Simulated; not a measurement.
According to DFT-PBE with PAW potentials, Cs in the fcc (Cu type) structure (Fm-3m) relaxes to a = 7.760 Å. Cs has 12 nearest neighbours from 5.49 Å (cuboctahedral).

Electronic character: metallic (no gap). Gap from PBE with spin–orbit coupling: none (metallic).

An equation-of-state fit gives a bulk modulus of 19 kbar. The relaxed-ion elastic constants in GPa are C11 = 2.2, C12 = 1.8, C44 = 1.4. The elastic constants imply a Debye temperature near 41.1 K.

A made-up cell: these elements were put on the sites of a structure type; the Crystallography Open Database files this formula in space group No. 225, but the cells were not matched. It is not the phase usual at ambient conditions (space group No. 229). The PBE relaxation kept the symmetry of its start; whether a distortion lowers the energy is not shown. As this level gives no gap, shear constants depend on the k-mesh and smearing (Fermi–Dirac, 0.1 eV here). Scalar-relativistic: spin–orbit coupling is off unless named, which matters more the heavier the elements.

Potentials: the later of the program's two PAW sets.
